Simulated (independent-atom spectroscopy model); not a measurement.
Simulated microprobe data: single-scattering Monte Carlo (8000 tracks, Dirac elastic cross sections, Joy-Luo stopping), k-ratios against notional pure-element standards, absorption on the way out, no fluorescence or Coster-Kronig feeding. H to Be give no line.

Q: At 10 keV and take-off angle 40° a compound of density 3.047 g/cm³ gives the k-ratios Na Kα 0.123, Ca Kα 0.248, Al Kα 0.0377, As Lα 0.486. It holds only these elements. What is its simplest formula?

A: The composition follows by iterating the matrix correction: Na₃Ca₃AlAs₄, with mass fractions Na 13.4 %, Ca 23.3 %, Al 5.2 %, As 58.1 %. The matrix corrections, mass fraction over k-ratio, are Na 1.09, Ca 0.94, Al 1.39, As 1.20; the escaping fractions of the generated X-rays are Na 0.74, Ca 0.95, Al 0.62, As 0.78.

Run: 0.48 s of CPU time on 1 thread of Intel(R) Xeon(R) Processor @ 2.60GHz (shared host), peak memory 0.87 GiB. The time includes the standards where they had not yet been cached.
